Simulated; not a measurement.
How the vibrations of ScIr change with volume

Level of theory: DFT PBEsol, scalar-relativistic, plane waves, PAW. Plane waves to 420 eV; Γ-centred k mesh 14×14×14; Fermi-Dirac smearing of 0.15 eV. No spin polarisation. Phonons by linear response, acoustic sum rule imposed.

The cell, relaxed at this level:
```
Sc Ir
1.0
     3.18971    0.00000    0.00000
     0.00000    3.18971    0.00000
     0.00000    0.00000    3.18971
Sc Ir
1 1
Cartesian
  1.5949 1.5949 1.5949
  0.0000 0.0000 0.0000
```

In a metal, frequencies depend on the k mesh and the smearing, soft modes most. Spin–orbit coupling is left out, which can shift energies with elements as heavy as these.


Task: Give the optical frequencies at Γ (cm⁻¹) at the three volumes and the mode Grüneisen parameters.

Result:
```json
{"0.98 V": "222", "V": "213", "1.02 V": "203", "γ": "2.22", "degeneracy": "3"}
```

Task: What pressures hold the two strained cells, and what bulk modulus follows?

Result: 3.83 GPa at 0.98 V and -3.44 GPa at 1.02 V, so B = −dP/d ln V ≈ 182 GPa.

Wall-clock times, where recorded: PBEsol single point (2 runs, 2 atoms), 5.7 to 5.8 s each; PBEsol cell relaxation (2 atoms), 16 s; PBEsol phonon run (3 runs), 42 to 79 s each. They ran on one thread of Arm Neoverse N1 or Arm Neoverse V2. Each time covers all that its run computed. The hosts were shared, and the program was a development build.
